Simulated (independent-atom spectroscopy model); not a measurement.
# X-ray reflectivity of GaP / BaTiO₃ / Rh / Si

Simulated: specular X-ray reflectivity by Parratt recursion with Névot-Croce roughness and Henke factors; no beam divergence or background; θ is the grazing angle of incidence, not 2θ. Photon energy 8047.8 eV; layers from the top.

| layer | density (g/cm³) | thickness (nm) | roughness of its top (nm) |
| --- | --- | --- | --- |
| GaP | 3.94 | 11.3 | 0.24 |
| BaTiO₃ | 5.22 | 1.65 | 0.55 |
| Rh | 11.43 | 5.68 | 0.26 |
| Si | 2.33 | substrate | 0.75 |

(θ (°), log₁₀ R): (0.100, -0.01), (0.150, -0.02), (0.200, -0.03), (0.250, -0.05), (0.300, -0.11), (0.350, -0.37), (0.400, -0.52), (0.450, -0.47), (0.500, -0.62), (0.550, -0.99), (0.600, -1.38), (0.650, -1.44), (0.700, -1.57), (0.750, -1.97), (0.800, -2.88), (0.850, -3.97), (0.900, -3.30), (0.950, -4.24), (1.000, -3.47), (1.050, -2.81), (1.100, -2.67), (1.150, -2.84), (1.200, -3.30), (1.250, -3.51), (1.300, -3.18), (1.350, -3.08), (1.400, -3.24), (1.450, -3.66), (1.500, -4.59), (1.550, -5.30), (1.600, -4.45), (1.650, -4.14), (1.700, -3.93), (1.750, -3.86), (1.800, -3.98), (1.850, -4.38), (1.900, -4.96), (1.950, -4.43), (2.000, -4.09), (2.050, -4.02), (2.100, -4.15), (2.150, -4.51), (2.200, -5.22), (2.250, -5.40), (2.300, -4.79), (2.350, -4.54), (2.400, -4.49), (2.450, -4.60), (2.500, -4.92), (2.550, -5.60)

The reflectivity stays below one half from 0.35° on. Away from its ends the grid shows 7 minima deeper than 0.02 in log₁₀ R, and log₁₀ R is -5.6 at 2.55°.
